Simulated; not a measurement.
La3In:
```
CELL_PARAMETERS angstrom
      5.07767     0.00000     0.00000
      0.00000     5.07767     0.00000
      0.00000     0.00000     5.07767
ATOMIC_POSITIONS crystal
  La 0.50000 0.50000 0.00000
  La 0.00000 0.50000 0.50000
  La 0.50000 0.00000 0.50000
  In 0.00000 0.00000 0.00000
```

Relaxed with PBE.

Question: Map the electron localisation function on the plane through (0.500, 0.500, 0.000) spanned by u = [1, 1, 0] and v = [1, 0, 1] in lattice vectors, from the unnamed program at the PBE level (PAW).

Answer: x is the fraction of u, y of v (the angle between them is 60°; rows are the nearest grid lines); atoms in the plane: La at (0.00, 0.00), La at (0.00, 0.50), La at (0.50, 0.50), In at (0.50, 0.00).
```
y \ x   0.000  0.0833  0.194  0.278  0.361  0.444  0.556  0.639  0.722  0.806  0.917   1.00
------  -----  ------  -----  -----  -----  -----  -----  -----  -----  -----  -----  -----
1.00    0.002   0.739  0.200  0.365  0.260  0.017  0.017  0.260  0.365  0.200  0.739  0.002
0.917   0.737   0.737  0.472  0.212  0.379  0.274  0.078  0.274  0.379  0.212  0.741  0.737
0.833   0.497   0.734  0.313  0.148  0.371  0.391  0.251  0.249  0.391  0.371  0.134  0.497
0.778   0.124   0.249  0.159  0.113  0.165  0.256  0.391  0.379  0.365  0.212  0.130  0.124
0.694   0.215   0.180  0.229  0.159  0.416  0.404  0.156  0.371  0.212  0.200  0.476  0.215
0.611   0.832   0.484  0.229  0.266  0.812  0.813  0.717  0.145  0.148  0.472  0.820  0.832
0.528   0.024   0.815  0.159  0.159  0.812  0.206  0.647  0.643  0.109  0.313  0.647  0.024
0.472   0.024   0.647  0.313  0.109  0.643  0.647  0.206  0.812  0.159  0.159  0.815  0.024
0.389   0.832   0.820  0.472  0.148  0.145  0.717  0.813  0.812  0.266  0.229  0.484  0.832
0.306   0.215   0.476  0.200  0.212  0.371  0.156  0.404  0.416  0.159  0.229  0.180  0.215
0.222   0.124   0.130  0.212  0.365  0.379  0.391  0.256  0.165  0.113  0.159  0.249  0.124
0.167   0.497   0.134  0.371  0.391  0.249  0.251  0.391  0.371  0.148  0.313  0.734  0.497
0.0833  0.737   0.741  0.212  0.379  0.274  0.078  0.274  0.379  0.212  0.472  0.737  0.737
0.000   0.002   0.739  0.200  0.365  0.260  0.017  0.017  0.260  0.365  0.200  0.739  0.002
```

The density is the valence pseudo-density with augmentation charge, so density and ELF within about 1 Å of a nucleus are not all-electron values.

Space group Pm-3m (Cu3Au type). The first step of the workflow began from a Materials Project structure, measured or hypothetical; the Crystallography Open Database files this formula in space group No. 221, but the cells were not matched. Its standing as an ambient phase is unchecked. The cell was relaxed with PBE under the symmetry of its start; of distortions, only those at the zone centre were tested. Scalar-relativistic: spin–orbit coupling is off unless named, which matters more the heavier the elements.

Potentials: the later of the program's two PAW sets.
